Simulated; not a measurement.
Problem. Each is relaxed and computed with plane-wave PAW r²SCAN. Which is the only metal?
(A) GeTePt, P2_13 (Ge on 4a, Te on 4a, Pt on 4a)
(B) RbFeF4, P4/mmm (Rb on 1a, Fe on 1d, F on 2h, F on 2e)
(C) SiSnPt5, P4/mmm (Si on 1b, Sn on 1c, Pt on 4i, Pt on 1a)
(D) SnO2, rutile

Solution. C, SiSnPt5, P4/mmm (Si on 1b, Sn on 1c, Pt on 4i, Pt on 1a). SiSnPt5: metal; SnO2: gap 1.77 eV (direct); GeTePt: gap 0.37 eV (indirect); RbFeF4: gap 1.17 eV (indirect). Spin orders computed, not proven ground states: RbFeF4, P4/mmm (Rb on 1a, Fe on 1d, F on 2h, F on 2e) ferromagnetic. Standing as an ambient phase not checked: SiSnPt5, P4/mmm (Si on 1b, Sn on 1c, Pt on 4i, Pt on 1a); GeTePt, P2_13 (Ge on 4a, Te on 4a, Pt on 4a); RbFeF4, P4/mmm (Rb on 1a, Fe on 1d, F on 2h, F on 2e). All cells were relaxed under the symmetry of their starts (and spin orders); stability against distortions was not tested throughout. Rows with no word on spin ran without spin polarisation. No Hubbard U is applied. Scalar-relativistic: spin–orbit coupling is off unless named, which matters more the heavier the elements.

Potentials: the later of the program's two PAW sets.
